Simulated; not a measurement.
# Calculated with an electronic-structure code: Mo3Ir, relaxation

Launch command:

```bash
dft run input.yaml --threads 2 --pin off --max-ram 2560MiB --backend cpu --events-out ev --progress --plain --runs-dir out
```

input.yaml:

```yaml
crystal:
  lattice:
    - [4.920489, 0.0, 0.0]
    - [0.0, 4.920489, 0.0]
    - [0.0, 0.0, 4.920489]
  atoms:
    - { symbol: Ir, position: [0.0, 0.0, 0.0] }
    - { symbol: Ir, position: [0.5, 0.5, 0.5] }
    - { symbol: Mo, position: [0.25, 0.0, 0.5] }
    - { symbol: Mo, position: [0.5, 0.75, 0.0] }
    - { symbol: Mo, position: [0.75, 0.0, 0.5] }
    - { symbol: Mo, position: [0.5, 0.25, 0.0] }
    - { symbol: Mo, position: [0.0, 0.5, 0.75] }
    - { symbol: Mo, position: [0.0, 0.5, 0.25] }
  symmetry: { tolerance: 0.0003 }
kpoints:
  mp_grid: { grid: [7, 7, 7], shift: [0, 0, 0] }
magnetization:
  spin_polarized: false
scf:
  occupations: { method: gaussian, width: 0.0621 }
  lower_state_search: "off"
hamiltonian:
  pseudopotentials: { kind: paw }
  xc: r2scan
basis:
  ecutwfc: 500
  fft_grid_basis: typed
relax:
  max_steps: 60
  cell: { p_target: 0.0 }
output:
  forces: true
  stress: true
  eigenvalues: true
  bader: true
  populations: true
  elf: true
  write_potential: true
  volumetric_format: npy
  dos:
    e_range: [-12, 8]
    de: 0.05
    projected: { site_lists: { Ir: [Ir], Mo: [Mo] } }
  write_density: true
checkpoint:
  read: saved_state
```

Origin of the cell: a known structure type with other elements, at an estimated volume, so it need not be a known compound.

The saved state is a converged single point of the same cell.

Steps («new basis» is an SCF on plane waves selected anew at the same cell):

```json
{"step": "1", "ΔF (meV/atom)": "0.0", "max force component (eV/Å)": "0.000", "P (GPa)": "8.89", "volume (Å³)": "119.13", "SCF iterations": "6", "step was": "accepted"}
{"step": "2", "ΔF (meV/atom)": "30.5", "max force component (eV/Å)": "0.000", "P (GPa)": "-14.53", "volume (Å³)": "129.42", "SCF iterations": "8", "step was": "rejected"}
{"step": "3", "ΔF (meV/atom)": "-11.0", "max force component (eV/Å)": "0.000", "P (GPa)": "-0.80", "volume (Å³)": "122.84", "SCF iterations": "9", "step was": "accepted"}
{"step": "4", "ΔF (meV/atom)": "-11.2", "max force component (eV/Å)": "0.000", "P (GPa)": "-0.04", "volume (Å³)": "122.52", "SCF iterations": "4", "step was": "accepted"}
{"step": "5", "ΔF (meV/atom)": "-11.4", "max force component (eV/Å)": "0.000", "P (GPa)": "-0.03", "volume (Å³)": "122.52", "SCF iterations": "6", "step was": "new basis"}
```

The starting structure.

Space group Pm-3n (No. 223); the run's cell has a = 4.920 Å, b = 4.920 Å, c = 4.920 Å, α = 90.00°, β = 90.00°, γ = 90.00°. Shortest distances: Mo–Mo 2.46 Å, Ir–Mo 2.75 Å.

The relaxed structure.

Space group Pm-3n (No. 223); the run's cell has a = 4.967 Å, b = 4.967 Å, c = 4.967 Å, α = 90.00°, β = 90.00°, γ = 90.00°. Shortest distances: Mo–Mo 2.48 Å, Ir–Mo 2.78 Å.

```
CELL_PARAMETERS angstrom
4.96674 0.00000 0.00000
0.00000 4.96674 0.00000
0.00000 0.00000 4.96674
ATOMIC_POSITIONS crystal
Ir 0.00000 0.00000 0.00000
Ir 0.50000 0.50000 0.50000
Mo 0.25000 0.00000 0.50000
Mo 0.50000 0.75000 0.00000
Mo 0.75000 0.00000 0.50000
Mo 0.50000 0.25000 0.00000
Mo 0.00000 0.50000 0.75000
Mo 0.00000 0.50000 0.25000
```

| Item | Value |
| --- | --- |
| Free energy lowered by | 11.4 meV/atom |
| Volume change | 2.85 % |
| Final pressure | -0.03 GPa |
| Relaxation steps listed | 5 |
| Formation energy (elements under the same functional, gases as molecules, uncorrected) | -0.101 eV/atom |

Caveats: no moments, though an odd count or open d shells may carry them; no spin-orbit coupling, though heavy elements are present; the relaxation held the start's symmetry, so the end may be a saddle point.

It ran for 93 s on 2 threads of Arm Neoverse V1, on a shared host, peak memory 0.76 GiB, from a saved density.
